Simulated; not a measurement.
Starting cell, Rb$_{2}$NaSbF$_{6}$ (space group Fm-3m):

```
Rb2NaSbF6
1.0
    0.00000     4.34082     4.34082
    4.34082     0.00000     4.34082
    4.34082     4.34082     0.00000
Rb Na Sb F
2 1 1 6
Cartesian
  6.51123   6.51123   6.51123
  2.17041   2.17041   2.17041
  4.34082   4.34082   4.34082
  0.00000   0.00000   0.00000
  2.16196   4.34082   4.34082
  6.51968   4.34082   4.34082
  4.34082   2.16196   4.34082
  4.34082   6.51968   4.34082
  4.34082   4.34082   2.16196
  4.34082   4.34082   6.51968
```

Two modes at Γ (DFPT: 68i cm⁻¹ and 68i cm⁻¹) are frozen in together at fixed cell: atom i moves by Q₁·u₁ + Q₂·u₂. The undisplaced cell, held in its symmetry, isn't the lowest point of the map.

| atom | u₁ | u₂ |
|---|---|---|
| Rb1 | (0.000, 0.000, 0.000) | (0.000, 0.000, 0.000) |
| Rb2 | (0.000, 0.000, 0.000) | (0.000, 0.000, 0.000) |
| Na3 | (0.000, 0.000, 0.000) | (0.000, 0.000, 0.000) |
| Sb4 | (0.000, 0.000, 0.000) | (0.000, 0.000, 0.000) |
| F5 | (0.000, 0.000, 0.000) | (0.000, 0.000, -1.000) |
| F6 | (0.000, 0.000, 0.000) | (0.000, 0.000, 1.000) |
| F7 | (0.000, 0.000, -1.000) | (0.000, 0.000, 0.000) |
| F8 | (0.000, 0.000, 1.000) | (0.000, 0.000, 0.000) |
| F9 | (0.000, 1.000, 0.000) | (1.000, 0.000, 0.000) |
| F10 | (0.000, -1.000, 0.000) | (-1.000, 0.000, 0.000) |

Computed with LDA (plane waves to 420 eV, PAW, scalar-relativistic). k mesh 6×6×6 (Γ-centred), Fermi-Dirac smearing 0.05 eV. The energy includes the smearing's −TS. Rb2NaSbF6 was relaxed with its symmetry unable to fall. Spin-orbit coupling is left out, though Sb is heavy. This structure of Rb2NaSbF6 comes from the Materials Project and wasn't matched to a measured cell, so whether it has been observed is unchecked. The zero of ΔE is the undisplaced structure. Axes are in Å.

Q: What ΔE (meV/cell) does the calculation give at all points of the grid Q₁ = -0.594, -0.396, -0.198, 0.000, 0.198, 0.396, 0.594 by Q₂ = -0.594, -0.396, -0.198, 0.000, 0.198, 0.396, 0.594?

A: ΔE (meV/cell), with Q₁ across and Q₂ down:

```
Q₂ \ Q₁  -0.594  -0.396  -0.198  0.000  0.198  0.396   0.594
-------  ------  ------  ------  -----  -----  -----  ------
-0.594   1130.6   463.4   184.8  113.8  184.8  463.4  1130.6
-0.396    463.4   102.0   -11.6  -30.6  -11.6  102.0   463.4
-0.198    184.8   -11.6   -32.1  -21.0  -32.1  -11.6   184.8
0.000     113.8   -30.6   -21.0    0.0  -21.0  -30.6   113.8
0.198     184.8   -11.6   -32.1  -21.0  -32.1  -11.6   184.8
0.396     463.4   102.0   -11.6  -30.6  -11.6  102.0   463.4
0.594    1130.6   463.4   184.8  113.8  184.8  463.4  1130.6
```

(For displaced atoms, the force is minus the slope of the energy, and its curvature is a force constant, which sets phonon frequencies.)
